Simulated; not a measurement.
Does relaxation matter for the field gradients of CdS with nitrogen replacing S?

Start: a supercell of CdS (wurtzite type, P6_3mc) built from an entry of the Crystallography Open Database (COD), with all atoms left at the host's positions.

```cif
data_Cd16S15N
_symmetry_space_group_name_H-M 'P3m1'
_symmetry_Int_Tables_number 156
_cell_length_a 8.3000
_cell_length_b 8.3000
_cell_length_c 13.4740
_cell_angle_alpha 90.000
_cell_angle_beta 90.000
_cell_angle_gamma 120.000
loop_
_atom_site_label
_atom_site_type_symbol
_atom_site_symmetry_multiplicity
_atom_site_Wyckoff_symbol
_atom_site_fract_x
_atom_site_fract_y
_atom_site_fract_z
Cd1 Cd 1 a 0.0000 0.0000 0.0000
Cd2 Cd 1 a 0.0000 0.0000 0.5000
Cd3 Cd 3 d 0.0000 0.5000 0.0000
Cd4 Cd 3 d 0.0000 0.5000 0.5000
Cd9 Cd 3 d 0.1667 0.8333 0.2500
Cd10 Cd 3 d 0.1667 0.8333 0.7500
Cd15 Cd 1 c 0.6667 0.3333 0.2500
Cd16 Cd 1 c 0.6667 0.3333 0.7500
N N 1 a 0.0000 0.0000 0.1875
S18 S 1 a 0.0000 0.0000 0.6875
S19 S 3 d 0.0000 0.5000 0.1875
S20 S 3 d 0.0000 0.5000 0.6875
S25 S 3 d 0.1667 0.8333 0.4375
S26 S 3 d 0.1667 0.8333 0.9375
S31 S 1 c 0.6667 0.3333 0.4375
S32 S 1 c 0.6667 0.3333 0.9375
```

One atom of each set is listed.

Computed with an electronic-structure code: DFT, PBE, plane waves and PAW, scalar-relativistic, 420 eV cutoff, Γ-centred 3×3×2 k-points, Fermi–Dirac smearing 0.01 eV, cell charge -1.

The largest force at the start is 2.1 eV/Å. Relaxing the ions at fixed cell moves them by 0.376 Å at most (atom 1, Cd) and 0.136 Å rms.

```json
{"site": "Cd1", "moved (Å)": "0.376", "first shell before": "1 N at 2.53 Å, 3 S at 2.54 Å", "first shell after": "1 N at 2.18 Å, 3 S at 2.62 Å", "V_zz before (10²¹ V/m²)": "-0.82", "η before": "0.00"}
{"site": "Cd3", "moved (Å)": "0.048", "first shell before": "4 S at 2.53–2.54 Å", "first shell after": "4 S at 2.54–2.57 Å", "V_zz before (10²¹ V/m²)": "-1.12", "η before": "0.35"}
{"site": "Cd4", "moved (Å)": "0.077", "first shell before": "4 S at 2.53–2.54 Å", "first shell after": "4 S at 2.54–2.58 Å", "V_zz before (10²¹ V/m²)": "-0.30", "η before": "0.76"}
{"site": "Cd9", "moved (Å)": "0.346", "first shell before": "3 S at 2.53–2.54 Å, 1 N at 2.54 Å", "first shell after": "1 N at 2.19 Å, 3 S at 2.63 Å", "V_zz before (10²¹ V/m²)": "-0.49", "η before": "0.73"}
{"site": "Cd10", "moved (Å)": "0.046", "first shell before": "4 S at 2.53–2.54 Å", "first shell after": "4 S at 2.54–2.56 Å", "V_zz before (10²¹ V/m²)": "-1.24", "η before": "0.05"}
{"site": "Cd15", "moved (Å)": "0.092", "first shell before": "4 S at 2.53–2.54 Å", "first shell after": "4 S at 2.54–2.60 Å", "V_zz before (10²¹ V/m²)": "0.70", "η before": "0.00"}
{"site": "N", "moved (Å)": "0.026", "first shell before": "4 Cd at 2.53–2.54 Å", "first shell after": "4 Cd at 2.18–2.19 Å", "V_zz before (10²¹ V/m²)": "0.012", "η before": "0.00"}
{"site": "S19", "moved (Å)": "0.072", "first shell before": "4 Cd at 2.53–2.54 Å", "first shell after": "4 Cd at 2.54–2.63 Å", "V_zz before (10²¹ V/m²)": "-1.22", "η before": "0.89"}
{"site": "S25", "moved (Å)": "0.065", "first shell before": "4 Cd at 2.53–2.54 Å", "first shell after": "4 Cd at 2.54–2.63 Å", "V_zz before (10²¹ V/m²)": "-0.96", "η before": "0.29"}
{"site": "S26", "moved (Å)": "0.073", "first shell before": "4 Cd at 2.53–2.54 Å", "first shell after": "4 Cd at 2.54–2.62 Å", "V_zz before (10²¹ V/m²)": "-1.01", "η before": "0.62"}
```

**Question.** How do the gradients change?

**Answer.** 

```tsv
site	V_zz after	η after	change of V_zz
Cd1	-13.06	0.00	-12.24
Cd3	1.55	0.98	–
Cd4	2.30	0.48	–
Cd9	-12.78	0.05	–
Cd10	-1.22	0.51	+0.02
Cd15	3.92	0.00	+3.22
N	-0.31	0.00	-0.33
S19	-1.56	0.27	–
S25	-1.66	0.29	-0.70
S26	-1.57	0.95	-0.56
```

The largest change of V_zz along a kept axis is on Cd1, from -0.82 to -13.06. Small gradients that grow severalfold: Cd9 (-0.49 to -12.78), Cd4 (-0.30 to 2.30). Where |V_zz| stays above 0.1 and the axes keep their order, η moves most on Cd10, from 0.05 to 0.51. On S25 V_xx and V_yy change places (or their axes turn by over 50°), so the two values of η hide a larger change. On S19, Cd3, Cd9, Cd4, S20 (not all in the table) the largest principal value lies along another axis in the second run, so the two V_zz can't be compared directly. The table leaves out 6 of the 16 sites, with |V_zz| up to 1.00; their tensors move by 0.79 at most along any direction. The statements above cover all sites. The electronic state changes along with the positions (a gap opens), so the changes aren't those of geometry alone. The host's own positions weren't relaxed first, so part of the change far from the defect can be the host's relaxation.

The defect repeats with the cell of 32 atoms, so it feels its images: sites between two images don't show the values beside a lone defect, and zeros or small values of η there can come from the images' arrangement. Cd and S carry a gradient in the pure host already, so the values there aren't the defect's effect alone. A uniform background compensates the cell's charge. Without spin–orbit coupling (the program notes it for Cd) the gradients can shift by some per cent, and by up to a factor of two, as the program warns.
Before: The run isn't spin-polarised, and a state with spin may lie lower. The defect cell has no gap above 0.1 eV on its mesh, so the values can hang on the smearing and the k-mesh. The neighbours have not yet relaxed around the defect (largest force 2.1 eV/Å), so a real crystal will differ.
After: The relaxation keeps the site symmetry 3m of the start, so the impurity can move only along its axis; a start off the site could end lower. With a gap of 0.8 eV on this mesh, small gradients can still move by 0.1 × 10²¹ V/m² or more as the k-mesh gets denser.

Cost: of two timed runs behind this (inputs of 32 atoms), the shorter took 43 s of wall time and the longer 1.7 min, on 4 threads of Intel Xeon Platinum 8375C (Ice Lake). Launch command: `dft run input.yaml --threads 4 --pin off --max-ram 8192MiB --backend cpu --events-out ev --progress --plain --runs-dir out`. The machines were shared with other jobs. The program was a development build.
